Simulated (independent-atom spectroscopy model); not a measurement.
## X-ray reflectivity of SiC / SrTiO₃

Calculated: specular X-ray reflectivity by Parratt recursion with Névot-Croce roughness and Henke factors; no beam divergence or background; θ is the grazing angle of incidence, not 2θ. Photon energy 8047.8 eV; layers from the top.

```
 layer  density (g/cm³)  thickness (nm)  roughness of its top (nm)
   SiC             2.77            29.6                       0.93
SrTiO₃             5.12       substrate                        0.8
```

| θ (°) | log₁₀ R |
| --- | --- |
| 0.08 | -0.01 |
| 0.11 | -0.01 |
| 0.14 | -0.01 |
| 0.17 | -0.01 |
| 0.2 | -0.02 |
| 0.23 | -0.04 |
| 0.26 | -0.24 |
| 0.29 | -0.16 |
| 0.32 | -0.80 |
| 0.35 | -1.42 |
| 0.38 | -1.21 |
| 0.41 | -1.60 |
| 0.44 | -3.15 |
| 0.47 | -2.31 |
| 0.5 | -1.99 |
| 0.53 | -2.20 |
| 0.56 | -3.04 |
| 0.59 | -3.42 |
| 0.62 | -2.66 |
| 0.65 | -2.62 |
| 0.68 | -3.02 |
| 0.71 | -4.51 |
| 0.74 | -3.51 |
| 0.77 | -3.11 |
| 0.8 | -3.21 |
| 0.83 | -3.76 |
| 0.86 | -5.37 |
| 0.89 | -3.82 |
| 0.92 | -3.58 |
| 0.95 | -3.76 |
| 0.98 | -4.46 |
| 1.01 | -5.24 |
| 1.04 | -4.19 |
| 1.07 | -4.04 |
| 1.1 | -4.28 |
| 1.13 | -5.16 |
| 1.16 | -5.38 |
| 1.19 | -4.59 |
| 1.22 | -4.50 |
| 1.25 | -4.80 |

The reflectivity stays below one half from 0.32° on. Away from its ends the grid shows 8 minima deeper than 0.02 in log₁₀ R, and log₁₀ R is -4.8 at 1.25°.
